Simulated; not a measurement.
W$_{3}$N in space group Fm-3m (No. 225; N on 4a, W on 4b, W on 8c) at seven volumes, the unnamed program at the PBEsol level (PAW), scaled uniformly. One row is withheld.

```json
[
 {"V (Å³/atom)": "12.714", "P (GPa)": "29.46"},
 {"V (Å³/atom)": "13.133", "P (GPa)": "?"},
 {"V (Å³/atom)": "13.552", "P (GPa)": "8.33"},
 {"V (Å³/atom)": "13.971", "P (GPa)": "0.00"},
 {"V (Å³/atom)": "14.391", "P (GPa)": "-7.36"},
 {"V (Å³/atom)": "14.810", "P (GPa)": "-13.68"},
 {"V (Å³/atom)": "15.229", "P (GPa)": "-19.09"}
]
```

Problem. Fit the shown pressures and predict the withheld one.

Solution. Third-order Birch–Murnaghan: P = (3/2)B₀(x^(7/2) − x^(5/2))[1 + (3/4)(B′ − 4)(x − 1)] with x = (V₀/V)^(2/3). Least squares on the six rows gives V₀ = 13.968 Å³/atom, B₀ = 261.1 GPa, B′ = 3.86. At V = 13.133, x = 1.0419 and P = 18.13 GPa. The run itself gave 18.07 GPa.

The cell is a constructed one: a structure type filled with these elements; neither database checked (COD, Materials Project) lists it. Its standing as an ambient phase is unchecked. The cell was relaxed with PBEsol under the symmetry of its start. At this level the phase is dynamically unstable (imaginary phonons). The run is not spin-polarised. Spin–orbit coupling is left out wherever it is not named.

Potentials: the earlier of the program's two PAW sets. The files were generated under PBE; for other functionals the program regenerates the frozen cores, and for LDA and PBEsol the local potential too.
